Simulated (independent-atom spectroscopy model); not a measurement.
Cr: photoelectron survey

Material: Cr, density 7.18 g/cm³ (nominal value). Simulated survey. Each area is atoms × Dirac-Hartree-Slater cross section × dipole angular factor (unpolarised light) × TPP-2M mean free path, with flat transmission and tabulated elemental binding energies, so there are no chemical shifts. The TPP-2M gap parameter is set to 0, which shortens the paths if the solid is an insulator. At this photon energy non-dipole terms are ignored and TPP-2M is extrapolated. Listed are full shells bound by more than 14 eV, with kinetic energy above 150 eV and area above 1 % of the strongest (a doublet is listed only if both partners pass the cuts on binding and kinetic energy, and then whole if its stronger partner passes 1 %); Auger lines and the 2s levels of N, O and F are left out, and shallow levels are bands in real solids.

Conditions: photon energy 9251.7 eV, 45° between source and analyser.

```
binding energy (eV)  assignment  relative intensity
               42.2       Cr 3p                 1.3
               74.1       Cr 3s                 2.3
              574.1    Cr 2p3/2                 6.4
              583.8    Cr 2p1/2                 3.4
              696.0       Cr 2s                15.9
             5989.0       Cr 1s               100.0
```
